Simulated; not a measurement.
Fields on a plane of hypothetical WSe2 (fluorite type, space group Fm-3m)

```xyz
3
Lattice="0.0000 3.1311 3.1311 3.1311 0.0000 3.1311 3.1311 3.1311 0.0000" Properties=species:S:1:pos:R:3 pbc="T T T"
W      0.0000     0.0000     0.0000
Se     1.5655     1.5655     1.5655
Se     4.6966     4.6966     4.6966
```

The slice is a {100} plane (indices of the conventional cell) through the point (0.000, 0.000, 0.000) (fractional), spanned by u = [100] and v = [0 1 -1] in vectors of this cell: u (4.43 Å) and v (4.43 Å, at 90° to u). It covers one period; positions are fractions (u, v).

Atoms on it: W at (0.00, 0.00).

Level of theory: r2SCAN (plane waves to 500 eV, PAW, scalar-relativistic). k mesh 13×13×13. Inside the PAW spheres the values are not all-electron values, and peaks at nuclei hang on which shells count as valence. Relaxed WSe2 ends ferromagnetic. Spin-orbit coupling is left out, though W is heavy. WSe2 was placed on the fluorite prototype; in this space group it isn't among the measured cells at hand, so it is a hypothetical phase, unless it forms under other conditions; the measured ambient cells at hand have space group No. 194. WSe2 was relaxed with its symmetry unable to fall. The magnetic order is the one the run started from; other orders were not tried.

```
|:-=+=-:.             .:-=+=-|
|:=#%#+:..           ..:+#%#=|
|-+%@%+-..           ..-+%@%+|
|-=#%#=:..           ..:=#%#=|
|:-++=-:.             .:-=++-|
|.::-::..             ..::-::|
|.......               ......|
|  ...                   ... |
|                            |
|                            |
|                            |
|                            |
|                            |
|                            |
|                            |
|                            |
|                            |
|                            |
|                            |
|  ...                   ... |
|.......               ......|
|.::-::..             ..::-::|
|:-++=-:.             .:-=++-|
|-=#%#=:..           ..:=#%#=|
|-+%@%+-..           ..-+%@%+|
|:=#%#+:..           ..:+#%#=|
|:-=+=-:.             .:-=+=-|
|-::--:..             ..:--::|
```
Scale: ten equal steps from 0.00 (start of ' ') to 0.66 (end of '@'), in the order ' .:-=+*#%@'. Values: spin density, up minus down in e/Å³. The map has 28 points along u (one character each, u = 0 at the left) and 28 along v (v = 0 in the bottom row). 

```
|xxx@@#-::::::...::::::-#@@xx|
|xxx@@#-:::::.....:::::-#@@xx|
|x@@@@*=:::::.....:::::=*@@@@|
|@@@@#+--:::.......:::--+#@@@|
|###*+=--::.........::--=+*##|
|--------:...     ...:-------|
|::::---::..       ..::---:::|
|::::::::..         ..:::::::|
|::::::...           ...:::::|
|:::::...             ...::::|
|::::...               ...:::|
|::....                 ....:|
|......                 .....|
|......                 .....|
|......                 .....|
|::....                 ....:|
|::::...               ...:::|
|:::::...             ...::::|
|::::::...           ...:::::|
|::::::::..         ..:::::::|
|::::---::..       ..::---:::|
|--------:...     ...:-------|
|###*+=--::.........::--=+*##|
|@@@@#+--:::.......:::--+#@@@|
|x@@@@*=:::::.....:::::=*@@@@|
|xxx@@#-:::::.....:::::-#@@xx|
|xxx@@#-::::::...::::::-#@@xx|
|xxxx@#-::::::...::::::-#@xxx|
```
Scale: ten equal steps from 0.01 (start of ' ') to 0.76 (end of '@'), in the order ' .:-=+*#%@'. Values: electron localisation function (ELF). The map has 28 points along u (one character each, u = 0 at the left) and 28 along v (v = 0 in the bottom row). Points within 0.5 Å of a nucleus are blanked (x), as the pseudised field means little there.
